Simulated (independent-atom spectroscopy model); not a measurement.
## YbInPt: calculated X-ray and electron spectroscopy data

Density 12.002 g/cm³ (from a DFT-relaxed cell); formula mass 483 g/mol; mass fractions Yb 35.8 %, In 23.8 %, Pt 40.4 %.

**Photon attenuation.** Computed as the mass-weighted sum of elemental attenuation coefficients from the Elam tables.

| hν (keV) | μ/ρ (cm²/g) | half-value layer (mm) | photo (%) | coherent (%) | incoherent (%) |
| --- | --- | --- | --- | --- | --- |
| 5 | 621.0 | 0.000930 | 98.9 | 1.1 | 0.0 |
| 56.9 | 5.031 | 0.115 | 89.8 | 8.2 | 2.1 |
| 80 | 6.694 | 0.0863 | 94.9 | 3.5 | 1.6 |
| 100 | 3.790 | 0.152 | 93.0 | 4.3 | 2.8 |
| 122.1 | 2.302 | 0.251 | 90.6 | 5.0 | 4.5 |
| 140.5 | 1.604 | 0.360 | 88.2 | 5.6 | 6.3 |
| 200 | 0.6805 | 0.849 | 79.3 | 6.9 | 13.8 |
| 213 | 0.5896 | 0.980 | 77.2 | 7.1 | 15.6 |
| 490 | 0.1316 | 4.39 | 39.9 | 6.7 | 53.4 |
| 661.7 | 0.09308 | 6.20 | 27.9 | 5.3 | 66.8 |

**Photoelectron survey.** Peak areas are calculated for a homogeneous solid (computed cross sections, dipole angular factors, TPP-2M paths, tabulated binding energies of the elements, no chemical shifts). The TPP-2M gap parameter is set to 0, which shortens the paths if the solid is an insulator. Listed are full shells bound by more than 14 eV, with kinetic energy above 150 eV and area above 1 % of the strongest (a doublet is listed only if both partners pass the cuts on binding and kinetic energy, and then whole if its stronger partner passes 1 %); Auger lines and the 2s levels of N, O and F are left out, and shallow levels are bands in real solids.

Conditions: photon energy 1486.7 eV, 60° between source and analyser.

Peaks as binding energy (eV) (assignment, relative intensity): 16.9 (In 4d5/2, 13.2), 17.7 (In 4d3/2, 9.2), 24.1 (Yb 5p3/2, 6.0), 30.3 (Yb 5p1/2, 2.9), 51.7 (Pt 5p3/2, 10.3), 52.0 (Yb 5s, 3.1), 65.3 (Pt 5p1/2, 4.4), 71.2 (Pt 4f7/2, 81.5), 73.5 (In 4p, 24.1), 74.5 (Pt 4f5/2, 64.0), 101.7 (Pt 5s, 4.5), 122.9 (In 4s, 7.2), 182.4 (Yb 4d5/2, 73.4), 191.2 (Yb 4d3/2, 50.6), 314.6 (Pt 4d5/2, 94.6), 331.6 (Pt 4d3/2, 63.9), 339.7 (Yb 4p3/2, 39.0), 388.7 (Yb 4p1/2, 16.4), 443.9 (In 3d5/2, 100.0), 451.4 (In 3d3/2, 68.8), 480.5 (Yb 4s, 13.4), 519.4 (Pt 4p3/2, 42.6), 609.1 (Pt 4p1/2, 14.7), 665.3 (In 3p3/2, 59.3), 703.2 (In 3p1/2, 28.2), 725.4 (Pt 4s, 12.3), 827.2 (In 3s, 18.7).

**X-ray fluorescence.** Calculated with the Sherman equation for a thick sample under monochromatic light: primary fluorescence only, ideal detector. Only a fixed set of main lines is modelled (Kα, Kβ; from Sc Lℓ, Lη, Lα, Lβ1-4,6,15, Lγ1-3; from Gd Mα and Mβ, which are rough), and Siegbahn partners within 80 eV are merged at their weighted mean. Lines under 1 keV or 0.3 % are left out.

Conditions: 15 keV photons, incidence 45°, take-off 45° from the surface.

```tsv
energy (keV)	assignment	relative intensity	depth (μm)
1.522	Yb Mα1,2	1.2	0.28
2.050	Pt Mα1,2	2.2	0.27
2.127	Pt Mβ	1.2	0.29
3.286	In Lα1,2	0.91	0.43
3.487	In Lβ1	0.43	0.48
6.545	Yb Lℓ	1.5	1.4
7.411	Yb Lα1,2	43.4	1.7
7.580	Yb Lη	0.72	1.8
8.266	Pt Lℓ	5.6	2.0
8.313	Yb Lβ4	5.1	2.0
8.402	Yb Lβ1	31.7	2.1
8.456	Yb Lβ6	0.56	2.1
8.537	Yb Lβ3	7.1	2.1
8.757	Yb Lβ2,15	9.6	2.2
9.362	Pt Lα2	11.2	2.0
9.443	Pt Lα1	100.0	2.0
9.780	Yb Lγ1	5.7	2.1
9.975	Pt Lη	1.8	2.2
10.121	Yb Lγ2,3	2.9	2.0
10.840	Pt Lβ6	1.4	2.1
10.854	Pt Lβ4	5.6	2.1
11.071	Pt Lβ1	69.0	2.2
11.235	Pt Lβ3	6.9	2.2
11.248	Pt Lβ2,15	23.0	2.2
12.942	Pt Lγ1	14.3	2.3
13.273	Pt Lγ2	1.6	2.4
13.361	Pt Lγ3	1.9	2.2
```

The depth is the 1/e sampling depth of each line in this geometry.

**Electron mean free paths.** Calculated: TPP-2M for λ, Dirac partial waves of free atoms for elastic scattering, and the effective attenuation length L = λ(1 − 0.738 ω), ω being the single-scattering albedo. The TPP-2M gap parameter is set to 0, which shortens the paths if the solid is an insulator. Both formulas are extrapolated above 2 keV.

TPP-2M valence count per formula unit: 21; free-electron plasmon energy 20.8 eV.

```
energy (eV)  inelastic λ (nm)  elastic (nm)  transport (nm)  albedo  attenuation length (nm)
        200             0.618         0.363            1.80   0.255                    0.501
       1000              1.72         0.844            3.50   0.330                     1.30
       1200              1.97         0.923            4.20   0.320                     1.51
       1400              2.21         0.994            4.89   0.312                     1.71
       1480              2.31          1.02            5.17   0.309                     1.78
       2000              2.92          1.19            7.24   0.287                     2.30
       4820              5.90          1.89            22.2   0.210                     4.99
       5000              6.08          1.93            23.3   0.207                     5.16
```
